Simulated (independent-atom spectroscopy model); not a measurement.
Simulated for a thin foil from relativistic binary-encounter-Bethe cross sections with tabulated yields, Coster-Kronig feeding and branching; no absorption or detector response. Only a fixed set of main lines is modelled (Kα, Kβ; from Sc Lℓ, Lη, Lα, Lβ1-4,6,15, Lγ1-3; from Gd Mα and Mβ, which are rough), and Siegbahn partners within 80 eV are merged at their weighted mean. Lines under 0.5 % are left out. Conditions: 200 keV beam, spectrum up to 20 keV.

Question: Which composition gives this spectrum?

```
energy (keV)  relative intensity
       0.392                19.2
       0.525                22.1
       0.677               100.0
       2.622                41.2
       2.816                 3.3
```

In this model the signal per atom, relative to the largest, is 0.464 for the peak at 0.392, 0.536 for the peak at 0.525, 0.606 for the peak at 0.677, 1.00 for the peak at 2.622.

A. NClOF₄
B. N₂Cl₂OF₆
C. N₂ClO₂F₂
D. N₂Cl₂O₃F₅

Answer: A. Assignments: 0.392 N Kα1,2, 0.525 O Kα1,2, 0.677 F Kα1,2, 2.622 Cl Kα1,2, 2.816 Cl Kβ1,3. Intensity over signal per atom gives N 19.2/0.464 ≈ 41, O 22.1/0.536 ≈ 41, F 100.0/0.606 ≈ 160, Cl 41.2/1.00 ≈ 41, in the ratio 1 : 1 : 4 : 1.
